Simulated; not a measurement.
## From formation energies to a reaction energy: ZnAu4S3

Level of theory: DFT PBE, scalar-relativistic, plane waves, PAW. All cells share a 420 eV cutoff and Γ-centred k meshes spaced at most about 0.3 Å⁻¹ (about 0.25 or finer for metals, 2π included). No spin polarisation.

The zero of energy is the elements' standard structures at the same level; no fitted shifts are applied.

All energies are static (0 K, no zero-point motion). Spin–orbit coupling, which can matter for Au, is left out. The reference form of S is held partly by dispersion forces, which this level lacks.

A trial structure of ZnAu4S3 (reached from: random cell; relaxed: space group Pm-3m (No. 221), a = 5.292 Å) has a formation energy of 0.164 eV/atom. At its composition the lowest mixture among the elements and 7 reference phases computed alike (others may be missing) consists of these:

```json
{"phase": "Au2S (Pn-3m)", "source": "Materials Project", "ΔE_f (eV/atom)": "-0.095"}
{"phase": "ZnS (F-43m)", "source": "COD", "ΔE_f (eV/atom)": "-0.822"}
```

Q: Write the balanced decomposition and find its energy per atom, per formula unit and per mole of formula units.

A: Balancing Zn, Au and S gives ZnAu4S3 → 2 Au2S + ZnS. The left side holds 8 atoms, and the products take 6/8 (Au2S) and 2/8 (ZnS) of them. The mixture therefore lies at 6/8 × (-0.095) + 2/8 × (-0.822) = -0.277 eV/atom. The reaction energy is -0.277 − (0.164) = -0.441 eV/atom. Times 8 atoms that is -3.528 eV per ZnAu4S3, and times 96.485 it is -340 kJ per mole of ZnAu4S3. Decomposition is downhill, so the trial structure is unstable against this mixture.
